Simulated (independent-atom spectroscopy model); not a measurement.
**Sm₅Bi₃: calculated X-ray and electron spectroscopy data**

Density 9.255 g/cm³ (from a DFT-relaxed cell); formula mass 1380 g/mol; mass fractions Sm 54.5 %, Bi 45.5 %.

**Electron mean free paths.** Computed with TPP-2M (inelastic) and free-atom Dirac partial waves (elastic, transport); the effective attenuation length for overlayers is L = λ(1 − 0.738 ω) with albedo ω = λ/(λ + λ_tr). The TPP-2M gap parameter is set to 0, which shortens the paths if the solid is an insulator. Both formulas are extrapolated above 2 keV.

TPP-2M valence count per formula unit: 60; free-electron plasmon energy 18.3 eV.

```tsv
energy (eV)	inelastic λ (nm)	elastic (nm)	transport (nm)	albedo	attenuation length (nm)
100	0.516	0.290	1.56	0.249	0.421
293	0.833	0.489	2.26	0.270	0.667
300	0.845	0.496	2.27	0.272	0.676
500	1.17	0.652	2.71	0.302	0.913
700	1.49	0.774	3.36	0.307	1.15
1730	2.93	1.23	7.94	0.270	2.35
2000	3.29	1.32	9.35	0.260	2.66
3000	4.54	1.64	15.3	0.229	3.77
```

**X-ray fluorescence.** Calculated with the Sherman equation for a thick sample under monochromatic light: primary fluorescence only, ideal detector. Only a fixed set of main lines is modelled (Kα, Kβ; from Sc Lℓ, Lη, Lα, Lβ1-4,6,15, Lγ1-3; from Gd Mα and Mβ, which are rough), and Siegbahn partners within 80 eV are merged at their weighted mean. Lines under 1 keV or 0.3 % are left out.

Conditions: 17.479 keV photons, incidence 90°, take-off 30° from the surface.

```tsv
energy (keV)	assignment	relative intensity	depth (μm)
2.422	Bi Mα1,2	2.3	0.35
2.525	Bi Mβ	1.4	0.39
4.993	Sm Lℓ	0.32	0.94
5.633	Sm Lα1,2	10.3	1.2
6.196	Sm Lβ4	1.4	1.5
6.206	Sm Lβ1	7.7	1.5
6.317	Sm Lβ3	2.1	1.6
6.587	Sm Lβ2,15	2.4	1.7
7.183	Sm Lγ1	1.2	1.4
7.482	Sm Lγ2,3	0.70	1.3
9.419	Bi Lℓ	4.4	2.0
10.731	Bi Lα2	11.1	2.6
10.839	Bi Lα1	100.0	2.6
11.712	Bi Lη	2.0	3.1
12.480	Bi Lβ6	1.9	3.5
12.691	Bi Lβ4	6.9	3.6
12.976	Bi Lβ2,15	30.5	3.7
13.024	Bi Lβ1	89.8	3.7
13.211	Bi Lβ3	8.0	3.8
15.248	Bi Lγ1	19.1	3.9
15.582	Bi Lγ2	2.0	4.0
15.709	Bi Lγ3	2.4	4.1
```

The depth is the 1/e sampling depth of each line in this geometry.

**X-ray optical constants.** Calculated from Henke scattering factors for independent atoms, n = 1 − δ + iβ; rough below about 100 eV and near edges. The attenuation length counts photoabsorption alone, and no critical angle is given where β exceeds 0.3 δ.

| hν (eV) | δ | β | attenuation length (μm) | critical angle (°) |
| --- | --- | --- | --- | --- |
| 183.3 | 1.648e-02 | 8.371e-03 | 0.0643 | – |
| 392.4 | 3.455e-03 | 2.554e-03 | 0.0985 | – |
| 765 | 1.304e-03 | 6.943e-04 | 0.186 | – |
| 1050 | 5.990e-04 | 3.072e-04 | 0.306 | – |
| 1390 | 5.130e-04 | 3.190e-04 | 0.223 | – |
| 4510.8 | 7.029e-05 | 1.415e-05 | 1.55 | 0.679 |
| 6403.8 | 3.388e-05 | 4.152e-06 | 3.71 | 0.472 |
| 8047.8 | 2.239e-05 | 4.032e-06 | 3.04 | 0.383 |
| 15100 | 6.588e-06 | 5.973e-07 | 10.9 | 0.208 |

The total electron density is 2.26 per Å³.
